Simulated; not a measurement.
AcSi₂ in the AlB2-type structure

Level of theory: DFT, PBEsol, scalar-relativistic, no spin polarisation; plane waves to 600 eV with PAW datasets, Γ-centred 8×8×8 mesh, 0.05 eV Gaussian smearing; PAW files: the program's generated set soft_2.

```
CELL_PARAMETERS angstrom
4.15309 0.00000 0.00000
-2.07655 3.59668 0.00000
0.00000 0.00000 4.57551
ATOMIC_POSITIONS crystal
Ac 0.00000 0.00000 0.00000
Si 0.33333 0.66667 0.50000
Si 0.66667 0.33333 0.50000
```

The cell came from substitution into a structure type; whether the compound takes it is for experiment to say.

Question: Which orbitals carry the states at the Fermi level, and how many states are there?

Answer: Within 0.1 eV of it: Si 3p 39 %, Ac 6d 32 %, Si 3s 13 % (shares among the projected shells). The density of states at the Fermi level is about 2.5 states/eV per cell, averaged over 0.3 eV.

Density of states (tetrahedra, averaged over 0.3 eV; states/eV per cell of 3 atoms; energy in eV from the Fermi level):

| E (eV) | DOS |
| --- | --- |
| -6.70 | 0.55 |
| -6.40 | 0.47 |
| -6.10 | 0.40 |
| -5.80 | 0.34 |
| -5.50 | 0.33 |
| -5.20 | 0.43 |
| -4.90 | 0.59 |
| -4.60 | 0.77 |
| -4.30 | 1.14 |
| -4.00 | 2.63 |
| -3.70 | 1.19 |
| -3.40 | 1.13 |
| -3.10 | 1.21 |
| -2.80 | 2.09 |
| -2.50 | 2.15 |
| -2.20 | 0.97 |
| -1.90 | 0.89 |
| -1.60 | 2.42 |
| -1.30 | 1.58 |
| -1.00 | 1.23 |
| -0.70 | 1.06 |
| -0.40 | 1.10 |
| -0.10 | 2.39 |
| 0.20 | 1.72 |
| 0.50 | 0.92 |
| 0.80 | 1.52 |
| 1.10 | 1.68 |
| 1.40 | 1.60 |
| 1.70 | 1.57 |
| 2.00 | 1.89 |
| 2.30 | 2.37 |
| 2.60 | 3.12 |
| 2.90 | 2.44 |
| 3.20 | 2.54 |
| 3.50 | 2.90 |
| 3.80 | 3.04 |
| 4.10 | 3.57 |

With 29 valence electrons in the calculation's cell and no magnetic order, the bands, two electrons each, can't all be full or empty: band theory demands a metal.

No spin–orbit coupling, a notable omission for heavy elements. Spin polarisation wasn't tried.

Time and hardware: the PBEsol single point behind this (3 atoms in its input) took 12 s of wall time on 4 threads (processor not recorded). The program was a development build.
